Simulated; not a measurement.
## MnAu (Pm-3m): energy against the cell's spin moment

The geometry is a structure from the Materials Project, held fixed and not relaxed.

The runs share PBE, 9×9×9 k mesh, Fermi–Dirac smearing of 0.03 eV. PAW means the program on its default frozen-core files; LAPW is all-electron LAPW. Site moments are integrated in spheres about the atoms, whose radii differ between the methods.

Input of the first run:

```yaml
crystal:
  lattice:
    - [3.20775807, 0.0, 0.0]
    - [0.0, 3.20775807, 0.0]
    - [0.0, 0.0, 3.20775807]
  atoms:
    - { symbol: Mn, position: [0.5, 0.5, 0.5], spin: 4.0 }
    - { symbol: Au, position: [0.0, 0.0, 0.0] }
magnetization:
  spin_polarized: true
kpoints:
  mp_grid: { grid: [9, 9, 9] }
scf:
  occupations: { method: fermi_dirac, width: 0.03 }
  lower_state_search: "off"
hamiltonian:
  xc: pbe
  pseudopotentials: { kind: paw }
output:
  forces: true
  stress: true
  eigenvalues: true
  populations: true
  dos: { projected: true, de: 0.1, e_range: [-8, 5] }
  write_density: true
  write_potential: true
  elf: true
  volumetric_format: npy
```

Command: `dft run input.yaml --threads 1 --pin off --max-ram 3072MiB --backend cpu --events-out ev --progress --plain --runs-dir out`

The input for «total moment held at 5.62 μB» by PAW differs from it in these lines, output keys apart:

```diff
-    - { symbol: Mn, position: [0.5, 0.5, 0.5], spin: 4.0 }
+    - { symbol: Mn, position: [0.5, 0.5, 0.5], spin: 5.62 }
+  initial_magnetization: 5.62
+  spin_locking: { lock_magnetization: hard }
```

The input for «total moment held at 2.91 μB» by LAPW differs from it in these lines, output keys apart:

```diff
-    - { symbol: Mn, position: [0.5, 0.5, 0.5], spin: 4.0 }
+    - { symbol: Mn, position: [0.5, 0.5, 0.5], spin: 2.91 }
+  initial_magnetization: 2.91
+  spin_locking: { lock_magnetization: hard }
-  pseudopotentials: { kind: paw }
+  pseudopotentials: { kind: all_electron, lapw: { basis_error: 0.001 } }
```

The total moment M of the cell is held by giving each spin its own Fermi level. Half their difference over μB is the field that would hold M, so μB·B = dF/dM. Energies count from each method's free run. The held moment starts on the atoms that carry the free run's moments.

The free PAW run: Site moments (μB): Mn1 3.96, Au2 0.10. Cell moment 4.16 μB.

```
M (μB/cell)  ΔF PAW (meV/cell)  ΔF LAPW (meV/cell)  B, PAW (T)  largest site moment, PAW (μB)  pressure, PAW (GPa)
       0.00            +1572.6                   –           –                           0.00                -17.8
       1.04            +1444.2             +1446.6       -4083                           1.15                -16.0
       2.08            +1011.2             +1007.7       -8934                           2.23                -11.7
       2.91             +513.2              +513.6      -11433                           3.05                    ?
       3.54             +138.2                   –           ?                           3.57                 -2.9
       4.58              +93.9               +93.8       +7731                           4.16                  3.8
       5.00             +385.3              +385.2      +16823                           4.33                  7.6
       5.62            +1219.5                   –      +30827                           4.56                 15.2
```

Task: Fill in "B, PAW (T)" for the row "3.54".

Result: -7648.

Task: What belongs in the row "2.91", column "pressure, PAW (GPa)"?

Result: -7.2.

Against an unpolarised PAW run, spin polarisation gains 786.3 meV per atom; the pressure goes from -17.8 to 1.3 GPa, the usual magnetovolume effect: the magnetic state wants the larger volume.

Task: Fit ΔF = E₀ + a₂M² + a₄M⁴ to the PAW points up to M = 5.00 μB, leaving out M = 4.58. What does the fit give, and how well does it predict the point left out?

Result: E₀ = +1620.4 meV, a₂ = -177.17 meV/μB², a₄ = +5.094 meV/μB⁴, with a worst miss of 62.0 meV. At M = 4.58 it gives +145.4 meV against the computed +93.9. Since a₂ < 0 the minimum lies at M₀ = √(−a₂/2a₄) = 4.17 μB, against 4.16 μB from the free run.

Separate runs put a uniform field on the spins (g = 2):

| field (T) | M PAW (μB/cell) | M LAPW (μB/cell) |
| --- | --- | --- |
| 200 | 4.184 | 4.184 |
| 1000 | 4.222 | 4.222 |
| 3000 | 4.278 | 4.278 |


The runs typed with the search for lower states off end where their start leads. Spin–orbit coupling is left out although heavy atoms are present. These are results for the start and cell typed. The real compound can order otherwise, in a larger cell, or not at all, since semilocal functionals at zero temperature often overstate magnetism.

Time and hardware: 22 timed runs behind this (inputs of 2 atoms) took 1.9 to 67 s of wall time each (median 4.8 s), on one thread of Arm Neoverse V2. The hosts were shared with other jobs. The program was a development build.
